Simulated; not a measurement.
Ge (P6_3/mmc), relaxed with PBE (plane waves, PAW): a = b = 4.0650 Å, c = 13.3410 Å, α = β = 90.00°, γ = 120.00°.

Task: The same phase is relaxed and computed with PBE+D3(BJ) in the same code. What is the cell now?

Result: a = 4.021 Å, b = 4.021 Å, c = 13.206 Å, α = 90.00°, β = 90.00°, γ = 120.00°.

Not the usual ambient phase: Ge, P6_3/mmc (Ge on 4e, Ge on 4f). All cells were relaxed under the symmetry of their starts (and spin orders); stability against distortions was not tested throughout. Scalar-relativistic: spin–orbit coupling is off unless named, which matters more the heavier the elements.

Potentials: the later of the program's two PAW sets.

The program is a plane-wave DFT code.
